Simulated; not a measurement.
W:
```
W
1.0
    3.06360     0.00000     0.00000
   -1.53180     2.65316     0.00000
    0.00000     0.00000    30.00000
W
2
Direct
  0.33333   0.66667   0.47172
  0.66667   0.33333   0.52828
```
The layer is periodic in x and y and isolated along z.

Relaxed with r²SCAN+D4. Special points in fractions of this cell's reciprocal vectors: Γ (0.000, 0.000, 0.000); M (0.500, 0.000, 0.000); K (0.333, 0.333, 0.000).

Task: List the band energies nearest the Fermi level at these points for the unnamed program at the r²SCAN+D4 with spin–orbit coupling level (PAW).

Result: In eV from the Fermi level; about four levels below and three above (degenerate sets whole), none deeper than 8.9 eV; points with the same levels are listed once.

```json
[
 {"k": "Γ", "below": "-1.55 -1.55 -1.20 -1.20", "above": "0.32 0.32 3.00 3.00"},
 {"k": "M", "below": "-0.52 -0.52 -0.08 -0.08", "above": "1.81 1.81 3.23 3.23"},
 {"k": "K", "below": "-1.01 -1.01 -0.04 -0.04", "above": "3.34 3.34 3.41 3.41"}
]
```

Space group P-3m1 (buckled honeycomb). The layer was typed in or built on a layer type; whether it exists free-standing was not checked. The r²SCAN+D4 relaxation kept the symmetry of its start; whether a distortion lowers the energy is not shown. The workflow began spin-polarised and lost its moments. The pairwise dispersion correction was not fitted to metals.

Potentials: the later of the program's two PAW sets.
